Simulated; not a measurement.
The relaxed structure here is a generated cell of Ni: the first start was made by placing the elements on the sites of a structure type, and the end was not matched to a known phase here, so it may be hypothetical. Known forms of Ni include space group No. 225.

A relaxed structure of Ni. Level of theory: PBEsol (plane waves to 420 eV, PAW, scalar-relativistic).

```
CELL_PARAMETERS angstrom
      2.81421     1.62479     5.80033
     -2.81421     1.62479     5.80033
      0.00000    -3.24957     5.80033
ATOMIC_POSITIONS crystal
  Ni 0.08884 0.50427 0.08884
  Ni 0.08884 0.08884 0.50427
  Ni 0.50427 0.08884 0.08884
  Ni 0.91116 0.49573 0.91116
  Ni 0.91116 0.91116 0.49573
  Ni 0.49573 0.91116 0.91116
  Ni 0.23359 0.63985 0.23359
  Ni 0.23359 0.23359 0.63985
  Ni 0.63985 0.23359 0.23359
  Ni 0.76641 0.36015 0.76641
  Ni 0.76641 0.76641 0.36015
  Ni 0.36015 0.76641 0.76641
```

### Question
Find the space group and the Wyckoff positions (tolerance 0.01 Å).

### Answer
Space group R-3m, hexagonal axes (No. 166); a = 5.628 Å, b = 5.628 Å, c = 17.401 Å, α = 90.00°, β = 90.00°, γ = 120.00°

```csv
atom,site,symmetry,x,y,z
Ni,18h,.m,0.2769,0.1385,0.2273
Ni,18h,.m,0.1979,0.3958,0.0357
```

### Question
Give the shortest distances between elements (the closest pairs, up to four, under 3.6 Å).

### Answer
Ni–Ni 2.18 Å.

The volume per atom comes out as 13.26 Å³. The band gap is zero (metallic) and the density of states at the Fermi level is about 1.3 states/eV/atom (0.05 eV Fermi–Dirac broadening, 8×8×8 k-mesh). The magnetic moment is net 0.69 μB/atom, ferromagnetic.

Spin state reached: ferromagnetic (net 0.69 μB/atom), from parallel starting moments; other spin orders were not run from this start.

The run could not lose the symmetry of its start: the end is stationary, and may be a saddle point rather than a minimum.
